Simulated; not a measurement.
How far is this Al4CoNi3 from the hull?

Method: DFT PBE, scalar-relativistic, plane waves, PAW. Settings: cutoff 420 eV, Γ-centred meshes spaced at most about 0.3 Å⁻¹, and about 0.25 Å⁻¹ or finer for metals (2π included), Gaussian smearing. Spin is collinear in cells that carry moments; the others ran without spin or lost their moments.

Energies over the elements count from the elements' standard structures at the same level, with no fitted energy shifts.

These are static total energies at zero pressure. For metals, differences of a few meV/atom aren't resolved. The magnetic state reached may not be the lowest.

The competitors are the elements and 19 reference phases of this chemical system (from databases or known types, among them Al2CoNi, Al2Ni3, Al3Co, Al3Ni, Al3Ni2, Al3Ni5, Al4Ni3, Al5Co2), relaxed at the same level; some compounds that the Crystallography Open Database lists (Al13Co4) aren't among them, so the margin is a lower bound.

The candidate was reached from: Ni/Co ordered on a cell of AlNi.

```cif
data_structure
_symmetry_space_group_name_H-M 'Im-3m'
_symmetry_Int_Tables_number 229
_cell_length_a 5.7735
_cell_length_b 5.7735
_cell_length_c 5.7735
_cell_angle_alpha 90.000
_cell_angle_beta 90.000
_cell_angle_gamma 90.000
_cell_volume 192.45
loop_
_atom_site_label
_atom_site_type_symbol
_atom_site_symmetry_multiplicity
_atom_site_Wyckoff_symbol
_atom_site_fract_x
_atom_site_fract_y
_atom_site_fract_z
_atom_site_occupancy
Al1 Al 8 c 0.25000 0.75000 0.25000 1
Ni1 Ni 6 b 0.00000 0.50000 0.00000 1
Co1 Co 2 a 0.00000 0.00000 0.00000 1
```

**Question.** Is it stable, and against what?

**Answer.** Not stable. Its formation energy is -0.625 eV/atom. The lowest competing mixture at this composition is this:

| phase | space group | source | share of atoms | ΔE_f (eV/atom) |
| --- | --- | --- | --- | --- |
| AlCo | Pm-3m (No. 221) | Materials Project | 0.2500 | -0.592 |
| AlNi | P4/mmm (No. 123) | Materials Project | 0.7500 | -0.653 |

The mixture lies at -0.638 eV/atom, and the candidate lies at least 13 meV/atom above it. The candidate matches no cell in the subsets of the Crystallography Open Database and the Materials Project at hand. Whether it is a true minimum wasn't tested by phonons. It carries parallel moments up to 0.7 μB.
